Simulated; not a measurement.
A run. Input:

Input:
```yaml
crystal:
  lattice:
    - [3.6, 0.0, 0.0]
    - [0.0, 3.6, 0.0]
    - [0.0, 0.0, 5.18]
  atoms:
    - { symbol: Zr, position: [0.0, 0.0, 0.0] }
    - { symbol: Zr, position: [0.5, 0.5, 0.5] }
    - { symbol: O, position: [0.0, 0.5, 0.2033] }
    - { symbol: O, position: [0.0, 0.5, 0.7033] }
    - { symbol: O, position: [0.5, 0.0, 0.2967] }
    - { symbol: O, position: [0.5, 0.0, 0.7967] }
kpoints:
  mp_grid: { grid: [7, 7, 5] }
basis: { xc_grid: 2 }
hamiltonian:
  xc: pbesol
  pseudopotentials: { kind: paw }
scf:
  occupations: { method: gaussian, width: 0.05 }
relax:
  f_tol: 0.02
  max_steps: 150
  cell: {}
output: { eigenvalues: true }
```

Output (shortened):

```
Pseudopotential: Zr, paw, valence charge 12
Pseudopotential: O, paw, valence charge 6
Functional definition: PBEsol
Crystal: 6 atoms, lattice volume = 67.133 Å³
Basis set: ecut = 420 eV, 1297 PW (Γ), exchange–correlation on 50×50×72 points (8 copies of the dense FFT grid, shifted against one another)
Bands: 30, of which v1, the nominal top of the filled ones, is band 24 counted from 1 (23 counted from 0)
Symmetry: 16 space group operations
Space group: P42/nmc (ITA 137), of the structure as read, at distance tolerance 4.1e-5 Å
k-points: 30 of 245
SCF 1 converged in 6 iterations: F = -10511.377584 eV  dr2 = 9.42e-8
relax step   1: F+E_penalty+E_count = -10511.37758433 eV  Δ(F+E_penalty+E_count) = +0.000e0 eV  max|allowed force component| = 7.383e-2 eV/Å  Δτ_max = 0.0000 Å  P = -2.721 GPa  Ω = 67.133 Å³  (6 SCF iters, dr2 threshold 1.00e-7 eV, accepted)
Crystal: 6 atoms, lattice volume = 66.271 Å³
Basis set: ecut = 420 eV, 1277 PW (Γ), exchange–correlation on 50×50×72 points (8 copies of the dense FFT grid, shifted against one another)
SCF 2 converged in 5 iterations: F = -10511.387533 eV  dr2 = 1.19e-7
relax step   2: F+E_penalty+E_count = -10511.38753342 eV  Δ(F+E_penalty+E_count) = -9.949e-3 eV  max|allowed force component| = 3.221e-2 eV/Å  Δτ_max = 0.0005 Å  P = +0.587 GPa  Ω = 66.271 Å³  energy of the carried Pulay correction = +4.263e-3 eV  (5 SCF …
Crystal: 6 atoms, lattice volume = 66.401 Å³
SCF 3 converged in 4 iterations: F = -10511.387816 eV  dr2 = 1.49e-7
relax step   3: F+E_penalty+E_count = -10511.38781622 eV  Δ(F+E_penalty+E_count) = -2.828e-4 eV  max|allowed force component| = 1.885e-2 eV/Å  Δτ_max = 0.0023 Å  P = +0.118 GPa  Ω = 66.401 Å³  energy of the carried Pulay correction = +3.618e-3 eV  (4 SCF …
Crystal: 6 atoms, lattice volume = 66.490 Å³
SCF 4 converged in 4 iterations: F = -10511.387781 eV  dr2 = 1.77e-7
relax step   4: F+E_penalty+E_count = -10511.38778086 eV  Δ(F+E_penalty+E_count) = +3.535e-5 eV  max|allowed force component| = 1.194e-2 eV/Å  Δτ_max = 0.0040 Å  P = -0.012 GPa  Ω = 66.490 Å³  energy of the carried Pulay correction = +3.175e-3 eV  (4 SCF …
Crystal: 6 atoms, lattice volume = 66.541 Å³
SCF 5 converged in 5 iterations: F = -10511.387641 eV  dr2 = 6.99e-9
relax step   5: F+E_penalty+E_count = -10511.38764125 eV  Δ(F+E_penalty+E_count) = +1.396e-4 eV  max|allowed force component| = 7.544e-4 eV/Å  Δτ_max = 0.0039 Å  P = -0.004 GPa  Ω = 66.541 Å³  energy of the carried Pulay correction = +2.922e-3 eV  (5 SCF …
Crystal: 6 atoms, lattice volume = 66.541 Å³
Basis set: ecut = 420 eV, 1277 PW (Γ), exchange–correlation on 48×48×72 points (8 copies of the dense FFT grid, shifted against one another)
SCF 6 converged in 5 iterations: F = -10511.384736 eV  dr2 = 3.89e-11
relax step   6: F+E_penalty+E_count = -10511.38473646 eV  Δ(F+E_penalty+E_count) = +2.905e-3 eV  max|allowed force component| = 4.208e-4 eV/Å  Δτ_max = 0.0000 Å  P = -0.071 GPa  Ω = 66.541 Å³  stress off target by 7.95e-2 GPa  SCF on the basis re-selected at …
Crystal: 6 atoms, lattice volume = 66.520 Å³
SCF 7 converged in 4 iterations: F = -10511.384847 eV  dr2 = 2.28e-9
relax step   7: F+E_penalty+E_count = -10511.38484688 eV  Δ(F+E_penalty+E_count) = -1.104e-4 eV  max|allowed force component| = 1.706e-5 eV/Å  Δτ_max = 0.0002 Å  P = -0.002 GPa  Ω = 66.520 Å³  energy of the carried Pulay correction = +1.057e-4 eV  (4 SCF …
Crystal: 6 atoms, lattice volume = 66.520 Å³
SCF 8 converged in 5 iterations: F = -10511.384765 eV  dr2 = 7.48e-12
relax step   8: F+E_penalty+E_count = -10511.38476460 eV  Δ(F+E_penalty+E_count) = +8.227e-5 eV  max|allowed force component| = 1.802e-5 eV/Å  Δτ_max = 0.0000 Å  P = -0.004 GPa  Ω = 66.520 Å³  stress off target by 4.02e-3 GPa  SCF on the basis re-selected at …
SCF converged after 5 iterations
Stability not checked: this state was not tested for a lower state beside it, because too few of the mixer's solves of this state at the end of the SCF gave a …
Free energy (F): -10511.384765 eV
Harris-Foulkes:  -10511.384765 eV  (|F-HF|=1.27e-11)
Internal energy: -10511.384765 eV  (E = F + TS)
E sigma→0 (E₀):  -10511.384765 eV
Fermi energy:    13.263370 eV
--- Per-component energies (eV) ---
  E_band       = -136.570575
  E_kinetic    = 1373.695383
  E_local      = -2315.521049  (includes V_loc(G=0)·N_el)
  E_nonlocal   = 347.520355
  E_hartree    = 760.816343
  E_xc         = -617.407302
  E_vxc        = -761.354680  (∫ρ·V_xc dr)
  E_paw        = -6407.152841  (= ΣΔE_a)
  E_vpaw       = -302.553222  (= ΣTr[D̂ρ^β])
  E_aug_tail   = 0.010029  (compensation charges beyond the density's cutoff)
  E_ewald      = -3653.818276
  E_core_change = 0.472593  (= ΣΔE_core)
  E_smearing   =  0.000000  (= −TS)
  E_closure    = 0.000000  (closes the sum)
  Σ components = -10511.384765   (vs F -10511.384765, Δ=0.00e0)
--- Forces (eV/Å), atoms counted from 1 ---
  atom   1  Zr     0.00000000     0.00000000     0.00000000
  atom   2  Zr     0.00000000     0.00000000     0.00000000
  atom   3  O      0.00000000     0.00000000     0.00001802
  atom   4  O      0.00000000     0.00000000     0.00001802
  atom   5  O      0.00000000     0.00000000    -0.00001802
  atom   6  O      0.00000000     0.00000000    -0.00001802
  max |Σ_I F_I| component: 4.86e-17 eV/Å
--- Stress (GPa, compression-positive) ---
       -0.004022       0.000000       0.000000
        0.000000      -0.004022       0.000000
        0.000000       0.000000      -0.003543
  P = ⅓ Tr σ = -0.0039 GPa (-0.039 kbar)
--- Band table (eV; the first three rows and the last of 30) ---
  k-point 0: bands = ["-35.9684", "-35.9096", "-14.6173", "-14.0436", "-14.0436", "-13.9070", "-13.8799", "-13.8799", "-6.2887", "-5.0171", "-4.2959", "-4.0089", "6.1749", "6.5081", "6.6668", "6.6668", "8.7856", "8.7856", "9.9767", "9.9767", "10.6413", …
  k-point 1: bands = ["-35.9628", "-35.9152", "-14.5579", "-14.0283", "-14.0283", "-13.9851", "-13.8957", "-13.8957", "-6.1090", "-4.9313", "-4.5120", "-4.1111", "6.5053", "6.7832", "6.7832", "6.8814", "8.3568", "8.3568", "10.0245", "10.3287", "10.3287", …
  k-point 2: bands = ["-35.9482", "-35.9300", "-14.3953", "-14.1776", "-13.9880", "-13.9880", "-13.9367", "-13.9367", "-5.6356", "-5.0329", "-4.6960", "-4.3819", "7.1218", "7.1218", "7.4226", "7.6977", "7.6977", "7.8865", "8.7196", "9.2462", "10.7149", …
  k-point 29: bands = ["-35.9049", "-35.9040", "-14.4951", "-14.4798", "-14.3542", "-14.3246", "-14.0451", "-14.0449", "-4.5852", "-4.5490", "-4.4034", "-4.3468", "6.7240", "6.7894", "7.5537", "7.6463", "8.8420", "9.0495", "9.3563", "9.6615", "10.1434", …
--- Relaxed structure (6 steps of the walk, 6 accepted, 2 SCFs on fresh bases) ---
  F+E_penalty+E_count = -10511.38476460 eV   max|allowed force component| = 1.802e-5 eV/Å   (the final SCF, on the basis selected at the relaxed cell)
  cell:  # Å, volume = 66.5197 Å³
    - [3.5844810153849203, 0.0, 0.0]
    - [0.0, 3.5844810153849203, 0.0]
    - [0.0, 0.0, 5.177235969058259]
  atoms:
    - { symbol: Zr, position: [0.0, 0.0, 0.0] }
    - { symbol: Zr, position: [0.5, 0.5, 0.49999999999999994] }
    - { symbol: O, position: [0.0, 0.5, 0.20146904699652574] }
    - { symbol: O, position: [0.0, 0.5, 0.7014690469965257] }
    - { symbol: O, position: [0.5, 0.0, 0.29853095300347426] }
    - { symbol: O, position: [0.5, 0.0, 0.7985309530034742] }
```

Cost: roughly 28 core-seconds on shared cores.

Space group P4_2/nmc. This is a known high-temperature phase of the composition, computed here at zero pressure and temperature. The cell was relaxed with PBEsol under the symmetry of its start; whether a distortion lowers the energy is not shown. The run is not spin-polarised. Scalar-relativistic: spin–orbit coupling is off unless named, which matters more the heavier the elements.

Potentials: the later of the program's two PAW sets.

The program is a plane-wave DFT code.
